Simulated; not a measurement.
ZrSe:
```cif
data_SeZr
_chemical_formula_sum 'Zr1 Se1'
_space_group_name_H-M_alt 'P 1'
_space_group_IT_number 1
_cell_length_a 3.31334
_cell_length_b 3.31334
_cell_length_c 3.31334
_cell_angle_alpha 90.000
_cell_angle_beta 90.000
_cell_angle_gamma 90.000
loop_
_space_group_symop_operation_xyz
  'x, y, z'
loop_
_atom_site_label
_atom_site_type_symbol
_atom_site_fract_x
_atom_site_fract_y
_atom_site_fract_z
_atom_site_occupancy
Zr1 Zr 0.00000 0.00000 0.00000 1
Se1 Se 0.50000 0.50000 0.50000 1
```

Relaxed with PBEsol.

Q: Decompose the optical modes at the zone centre into irreducible representations, and say which are infrared and Raman allowed.

A: Point group m-3m: Γ_opt = T1u. Infrared: T1u. Raman: none.

Q: Assign frequencies (DFPT, the unnamed program at the PBEsol level (PAW)).

A: T1u 156 cm⁻¹.

Space group Pm-3m (CsCl type). The cell is a constructed one: a structure type filled with these elements; neither database checked (COD, Materials Project) lists it. Whether it is the stable phase at ambient conditions was not checked. The cell was relaxed with PBEsol under the symmetry of its start; whether a distortion lowers the energy is not shown. No spin polarisation was allowed. As this level gives no gap, phonon frequencies hold no LO–TO term and depend on the k-mesh and smearing (Fermi–Dirac, 0.1 eV here).

Potentials: the earlier of the program's two PAW sets. The files were generated under PBE; for other functionals the program regenerates the frozen cores, and for LDA and PBEsol the local potential too.
